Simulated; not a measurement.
Crystals of one structure type (rock salt) and one family of elements, relaxed and computed with an electronic-structure code at the LDA level (PAW).

```csv
crystal,V (Å³/atom),B₀ by P(V) fit (GPa)
LiF,7.47,86.8
LiCl,15.29,40.8
KF,17.20,43.7
NaI,30.66,20.8
RbCl,32.43,?
RbBr,37.05,18.4
KI,39.61,16.0
```

Problem. Fit a straight line to ln B₀ against ln V and predict the withheld value.

Solution. Least squares on the 6 shown rows: ln B₀ = -1.00 × ln V + (6.494), with a scatter of 6 %. For RbCl this gives 20.4. The run itself gave 21.8, slightly further from the line than the scatter.

All cells were relaxed under the symmetry of their starts (and spin orders); stability against distortions was not tested throughout. Scalar-relativistic: spin–orbit coupling is off unless named, which matters more the heavier the elements.

Potentials: the later of the program's two PAW sets.
